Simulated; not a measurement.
GeS:
```cif
data_Ge4S4
_chemical_formula_sum 'Ge4 S4'
_space_group_name_H-M_alt 'Pnma'
_space_group_IT_number 62
_space_group_name_Hall '-P 2ac 2n'
_cell_length_a 10.83533
_cell_length_b 3.59017
_cell_length_c 4.54790
_cell_angle_alpha 90.000
_cell_angle_beta 90.000
_cell_angle_gamma 90.000
loop_
_space_group_symop_operation_xyz
  'x, y, z'
  '-x, -y, -z'
  '-x+1/2, -y, z+1/2'
  'x+1/2, y, -z+1/2'
  'x+1/2, -y+1/2, -z+1/2'
  '-x+1/2, y+1/2, z+1/2'
  '-x, y+1/2, -z'
  'x, -y+1/2, z'
loop_
_atom_site_label
_atom_site_type_symbol
_atom_site_symmetry_multiplicity
_atom_site_Wyckoff_symbol
_atom_site_fract_x
_atom_site_fract_y
_atom_site_fract_z
_atom_site_occupancy
Ge1 Ge 4 c 0.37167 0.25000 0.13560 1
S1 S 4 c 0.15537 0.25000 0.98675 1
```

Relaxed with r²SCAN.

Problem. Which orbitals make up the states near the band edges in plane-wave PAW r²SCAN?

Solution. Top 1 eV of the valence band: S 3p 53 %, Ge 4s 26 %, Ge 4p 20 %. Bottom 1 eV of the conduction band: Ge 4p 59 %, S 3p 19 %, S 3s 9 %, Ge 4s 8 %, outside the projected shells 6 %. Projections are on Löwdin-orthogonalised atomic valence shells; empty p or d shells of many metals are not among them.

Problem. Tabulate the density of states.

Solution. States/eV per cell of 8 atoms, in 0.25 eV bins, energy from the valence-band maximum.

| E (eV) | total | S 3p | Ge 4p | Ge 4s |
|---|---|---|---|---|
| -7.85 | 2.67 | 0.89 | 0.16 | 1.30 |
| -7.60 | 2.12 | 0.70 | 0.13 | 0.99 |
| -7.35 | 1.52 | 0.49 | 0.09 | 0.70 |
| -7.10 | 1.28 | 0.40 | 0.08 | 0.58 |
| -6.85 | 1.09 | 0.33 | 0.07 | 0.49 |
| -6.60 | 0.95 | 0.28 | 0.07 | 0.42 |
| -6.35 | 0.81 | 0.23 | 0.07 | 0.36 |
| -6.10 | 0.78 | 0.21 | 0.08 | 0.34 |
| -5.85 | 0.58 | 0.16 | 0.08 | 0.24 |
| -5.60 | 0.25 | 0.09 | 0.04 | 0.08 |
| -5.35 | 1.37 | 0.77 | 0.46 | 0.09 |
| -5.10 | 3.75 | 2.18 | 1.27 | 0.19 |
| -4.85 | 4.78 | 2.90 | 1.56 | 0.20 |
| -4.60 | 5.48 | 3.43 | 1.69 | 0.22 |
| -4.35 | 6.15 | 3.99 | 1.83 | 0.18 |
| -4.10 | 5.43 | 3.55 | 1.55 | 0.19 |
| -3.85 | 4.13 | 2.71 | 1.08 | 0.21 |
| -3.60 | 4.32 | 2.85 | 1.11 | 0.21 |
| -3.35 | 5.90 | 4.05 | 1.48 | 0.22 |
| -3.10 | 6.77 | 4.86 | 1.51 | 0.21 |
| -2.85 | 6.70 | 5.06 | 1.27 | 0.17 |
| -2.60 | 5.14 | 4.04 | 0.88 | 0.09 |
| -2.35 | 3.82 | 2.93 | 0.68 | 0.13 |
| -2.10 | 3.33 | 1.93 | 0.92 | 0.42 |
| -1.85 | 4.43 | 2.28 | 1.35 | 0.70 |
| -1.60 | 4.35 | 2.22 | 1.31 | 0.70 |
| -1.35 | 6.71 | 3.70 | 1.73 | 1.11 |
| -1.10 | 4.23 | 2.25 | 1.03 | 0.87 |
| -0.85 | 3.59 | 1.85 | 0.77 | 0.90 |
| -0.60 | 3.80 | 1.98 | 0.73 | 1.01 |
| -0.35 | 1.55 | 0.86 | 0.25 | 0.40 |
| -0.10 | 0.27 | 0.16 | 0.04 | 0.06 |
| 0.15 | 0.00 | 0.00 | 0.00 | 0.00 |
| 0.40 | 0.00 | 0.00 | 0.00 | 0.00 |
| 0.65 | 0.00 | 0.00 | 0.00 | 0.00 |
| 0.90 | 0.00 | 0.00 | 0.00 | 0.00 |
| 1.15 | 0.00 | 0.00 | 0.00 | 0.00 |
| 1.40 | 0.27 | 0.04 | 0.16 | 0.02 |
| 1.65 | 2.00 | 0.35 | 1.19 | 0.15 |
| 1.90 | 3.01 | 0.56 | 1.77 | 0.24 |
| 2.15 | 3.84 | 0.76 | 2.23 | 0.28 |
| 2.40 | 4.68 | 0.94 | 2.75 | 0.31 |
| 2.65 | 4.90 | 0.98 | 2.98 | 0.21 |
| 2.90 | 6.75 | 1.43 | 3.96 | 0.29 |
| 3.15 | 5.85 | 1.27 | 3.46 | 0.19 |
| 3.40 | 6.49 | 1.45 | 3.99 | 0.15 |
| 3.65 | 7.35 | 1.61 | 4.56 | 0.16 |
| 3.90 | 6.53 | 1.38 | 4.06 | 0.13 |
| 4.15 | 6.12 | 1.28 | 3.83 | 0.08 |
| 4.40 | 5.95 | 1.29 | 3.68 | 0.07 |
| 4.65 | 4.91 | 1.15 | 2.92 | 0.06 |
| 4.90 | 4.74 | 1.11 | 2.75 | 0.07 |
| 5.15 | 4.34 | 1.02 | 2.49 | 0.07 |
| 5.40 | 4.51 | 1.09 | 2.49 | 0.08 |
| 5.65 | 4.17 | 1.00 | 2.26 | 0.07 |
| 5.90 | 3.59 | 0.90 | 1.96 | 0.06 |
| 6.15 | 2.95 | 0.76 | 1.60 | 0.05 |

The r²SCAN relaxation kept the symmetry of its start. A crystal of weakly bound layers computed without a dispersion correction: the cell and the soft elastic constants depend strongly on that. Spin–orbit coupling is left out wherever it is not named.

Potentials: the later of the program's two PAW sets.
